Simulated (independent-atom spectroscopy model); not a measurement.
**SrLa₃Cr₄O₁₂: X-ray fluorescence**

Material: SrLa₃Cr₄O₁₂, density 6.207 g/cm³ (from a DFT-relaxed cell). Simulated primary fluorescence of a thick homogeneous sample (Sherman equation, xraylib cascade cross sections); no secondary enhancement or detector response. Only a fixed set of main lines is modelled (Kα, Kβ; from Sc Lℓ, Lη, Lα, Lβ1-4,6,15, Lγ1-3; from Gd Mα and Mβ, which are rough), and Siegbahn partners within 80 eV are merged at their weighted mean. Lines under 1 keV or 0.3 % are left out.

Input settings:

```yaml
task: "xrf"
elements: ["Sr", "La", "Cr", "O"]
counts: [1, 3, 4, 12]
density: 6.207   # g/cm^3
photon_energy: 8.048   # keV
incidence_angle: 45   # deg
take_off_angle: 45   # deg
```

Conditions: 8.048 keV photons, incidence 45°, take-off 45° from the surface.

```
energy (keV)  assignment  relative intensity  depth (μm)
       4.121       La Lℓ                 1.4         2.1
       4.529       La Lη                0.62         2.4
       4.649    La Lα1,2                42.4         2.5
       5.042      La Lβ1                25.6         2.7
       5.062      La Lβ4                 3.2         2.7
       5.143      La Lβ3                 4.9         2.8
       5.212      La Lβ6                0.43         2.8
       5.384   La Lβ2,15                 8.2         2.9
       5.412    Cr Kα1,2               100.0         2.9
       5.792      La Lγ1                 3.5         2.2
       5.947    Cr Kβ1,3                 8.7         2.0
       6.069    La Lγ2,3                 1.2         1.7
```

The depth is the 1/e sampling depth of each line in this geometry.

No peak is listed for Sr, O: its lines are not excited, lie outside the range or fall under the cut.
